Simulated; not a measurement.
CrAgS2 in space group R3m (No. 160; Cr on 3a, Ag on 3a, S on 3a, S on 3a) under volume change, DFT-PBEsol with PAW potentials, shape and atoms relaxed at each volume.

```json
[
 {"V (Å³/atom)": "15.864", "E − E(relaxed) (meV/atom)": "46.0", "P (GPa)": "10.07"},
 {"V (Å³/atom)": "16.387", "E − E(relaxed) (meV/atom)": "[?]", "P (GPa)": "[?]"},
 {"V (Å³/atom)": "16.910", "E − E(relaxed) (meV/atom)": "[?]", "P (GPa)": "[?]"},
 {"V (Å³/atom)": "17.433", "E − E(relaxed) (meV/atom)": "0.0", "P (GPa)": "0.00"},
 {"V (Å³/atom)": "17.956", "E − E(relaxed) (meV/atom)": "4.1", "P (GPa)": "-2.47"},
 {"V (Å³/atom)": "18.479", "E − E(relaxed) (meV/atom)": "15.7", "P (GPa)": "-4.57"},
 {"V (Å³/atom)": "19.002", "E − E(relaxed) (meV/atom)": "33.7", "P (GPa)": "-6.36"}
]
```

### Question
Fill in the missing entries.

### Answer

- 16.387, E − E(relaxed) (meV/atom): 19.4
- 16.387, P (GPa): 6.26
- 16.910, E − E(relaxed) (meV/atom): 4.6
- 16.910, P (GPa): 2.89

### Question
What does a third-order Birch–Murnaghan fit give for V₀, B₀ and B′?

### Answer
V₀ = 17.44 Å³/atom, B₀ = 88.3 GPa, B′ = 4.0.

The first step of the workflow began from a Materials Project structure, measured or hypothetical; the Crystallography Open Database files this formula in space group No. 160, but the cells were not matched. Whether it is the stable phase at ambient conditions was not checked. The PBEsol relaxation kept the symmetry of its start; its stability against distortions is not shown here. Spin order of the final state: ferromagnetic, chosen from 2 collinear starts compared on coarse meshes (ties went to the first, and starts can fall back to one state), not a proven ground state. No Hubbard U is applied.

Potentials: the later of the program's two PAW sets.
